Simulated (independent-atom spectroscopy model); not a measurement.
La₅NiPb₃: X-ray fluorescence

Material: La₅NiPb₃, density 7.871 g/cm³ (from a DFT-relaxed cell). Calculated with the Sherman equation for a thick sample under monochromatic light: primary fluorescence only, ideal detector. Only a fixed set of main lines is modelled (Kα, Kβ; from Sc Lℓ, Lη, Lα, Lβ1-4,6,15, Lγ1-3; from Gd Mα and Mβ, which are rough), and Siegbahn partners within 80 eV are merged at their weighted mean. Lines under 1 keV or 0.3 % are left out.

Input settings:

```yaml
task: "xrf"
elements: ["La", "Ni", "Pb"]
counts: [5, 1, 3]
density: 7.871   # g/cm^3
photon_energy: 8.048   # keV
incidence_angle: 45   # deg
take_off_angle: 45   # deg
```

Conditions: 8.048 keV photons, incidence 45°, take-off 45° from the surface.

```
energy (keV)  assignment  relative intensity  depth (μm)
       2.347    Pb Mα1,2                 9.4        0.56
       2.444       Pb Mβ                 5.8        0.61
       4.121       La Lℓ                 3.2        0.87
       4.529       La Lη                 1.4         1.0
       4.649    La Lα1,2               100.0         1.1
       5.042      La Lβ1                62.0         1.2
       5.062      La Lβ4                 7.7         1.2
       5.143      La Lβ3                12.1         1.3
       5.212      La Lβ6                 1.1         1.3
       5.384   La Lβ2,15                20.5         1.3
       5.792      La Lγ1                 9.9         1.2
       6.069    La Lγ2,3                 4.2         1.1
```

The depth is the 1/e sampling depth of each line in this geometry.

Problem. How do the shares of the listed intensity compare with the atomic fractions?

Solution. La: 93.6 % of the intensity, 55.6 % of the atoms; Pb: 6.4 % of the intensity, 33.3 % of the atoms. Excitation, fluorescence yield and absorption in the matrix differ from line to line. No peak is listed for Ni (not excited, outside the range or under the cut).
